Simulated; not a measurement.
Crystals of one structure type (cubic perovskite), relaxed and computed with plane-wave PAW HSE06.

```tsv
crystal	a (Å)	gap (eV)	B₀ by P(V) fit (GPa)	spin order and moments (μB)
SrTiO3	3.894	3.36	193	not spin-polarised
SrVO3	3.825	none	201	ferromagnetic; net 0.20 per atom; largest site about 1.2
SrFeO3	…	…	…	…
SrZrO3	4.137	4.89	168	not spin-polarised
```

**Question.** Some entries are withheld; supply them.

**Answer.** 
- SrFeO3, a (Å): 3.834
- SrFeO3, gap (eV): none
- SrFeO3, B₀ by P(V) fit (GPa): 166
- SrFeO3, spin order and moments (μB): ferromagnetic; net 0.80 per atom; largest site about 3.6

Spin orders computed, not proven ground states: SrVO3, cubic perovskite ferromagnetic; SrFeO3, cubic perovskite ferromagnetic. Standing as an ambient phase not checked: SrFeO3, cubic perovskite; SrZrO3, cubic perovskite. All cells were relaxed under the symmetry of their starts (and spin orders); stability against distortions was not tested throughout. Rows with no word on spin ran without spin polarisation. Spin–orbit coupling is left out wherever it is not named.

Potentials: the later of the program's two PAW sets.
